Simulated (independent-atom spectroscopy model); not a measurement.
# NiH₁₂Cl₂O₆: microprobe k-ratios

Material: NiH₁₂Cl₂O₆, density 2.041 g/cm³ (from a DFT-relaxed cell). Simulated microprobe data: single-scattering Monte Carlo (8000 tracks, Dirac elastic cross sections, Joy-Luo stopping), k-ratios against notional pure-element standards, absorption on the way out, no fluorescence or Coster-Kronig feeding. H to Be give no line. Absorption of lines under 1 keV comes from tables that are poor there, so their k-ratios are uncertain by tens of per cent; lines near an edge of the matrix are ill-defined too.

Input settings:

```yaml
task: "epma"
elements: ["Ni", "H", "Cl", "O"]
counts: [1, 12, 2, 6]
density: 2.041   # g/cm^3
beam_energy: 20.0   # keV
take_off_angle: 40   # deg
```

Beam 20 keV at normal incidence, take-off angle 40°.

| line | mass share (%) | k-ratio | k / mass fraction | escaping fraction | mean depth (nm) |
| --- | --- | --- | --- | --- | --- |
| Ni Kα | 24.7 | 0.203 | 0.82 | 0.98 | 1000 |
| Cl Kα | 29.8 | 0.239 | 0.80 | 0.83 | 1300 |
| O Kα | 40.4 | 0.127 | 0.31 | 0.16 | 1500 |

Run: 0.52 s of CPU time on 1 thread of Intel(R) Xeon(R) Processor @ 2.60GHz (shared host), peak memory 0.87 GiB. The time includes the standards where they had not yet been cached.
